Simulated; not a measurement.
## Sn2PbSe3 (Cmcm) at 2 levels of theory

One geometry, relaxed with PBE; plane waves with PAW potentials, scalar-relativistic. No spin polarisation. Gaps are the least over mesh and band path; pressure is positive in compression.

```cif
data_structure
_symmetry_space_group_name_H-M 'P 1'
_symmetry_Int_Tables_number 1
_cell_length_a 6.4410
_cell_length_b 6.4410
_cell_length_c 13.0823
_cell_angle_alpha 90.000
_cell_angle_beta 90.000
_cell_angle_gamma 140.894
_cell_volume 342.34
loop_
_atom_site_label
_atom_site_type_symbol
_atom_site_fract_x
_atom_site_fract_y
_atom_site_fract_z
_atom_site_occupancy
Sn1 Sn 0.63140 0.36860 0.08418 1
Sn2 Sn 0.63140 0.36860 0.41582 1
Sn3 Sn 0.36860 0.63140 0.91582 1
Sn4 Sn 0.36860 0.63140 0.58418 1
Pb1 Pb 0.62717 0.37283 0.75000 1
Pb2 Pb 0.37283 0.62717 0.25000 1
Se1 Se 0.85605 0.14395 0.07936 1
Se2 Se 0.85605 0.14395 0.42064 1
Se3 Se 0.86263 0.13737 0.75000 1
Se4 Se 0.14395 0.85605 0.92064 1
Se5 Se 0.13737 0.86263 0.25000 1
Se6 Se 0.14395 0.85605 0.57936 1
```

| level | cutoff (eV) | k mesh | gap (eV) | pressure (GPa) |
| --- | --- | --- | --- | --- |
| PBE | 420 | 10×10×4 | 0.42 | 0.0 |

What comes out on the same cell with r2SCAN?

```tsv
level	cutoff (eV)	k mesh	gap (eV)	pressure (GPa)
r2SCAN	500	10×10×4	0.62	-1.1
```

Spin-orbit coupling matters for the bands of heavy elements and is left out. The cell holds layers, chains or molecules and no dispersion correction was added, so their binding is poorly described.

The structure comes from a generated guess; another structure or a mixture of phases may lie lower.

Wall-clock times with 12 atoms in the input, where recorded: PBE cell relaxation, 73 s; PBE single point, 2.3 min; r2SCAN single point, 5.7 min. They ran on 4 threads of Intel Xeon 6975P-C (Granite Rapids). Launch command: `dft run input.yaml --threads 4 --pin off --max-ram 8192MiB --backend cpu --events-out ev --progress --plain --runs-dir out`. Each time covers all that its run computed. The hosts were shared, so the times are rough. The program was a development build.
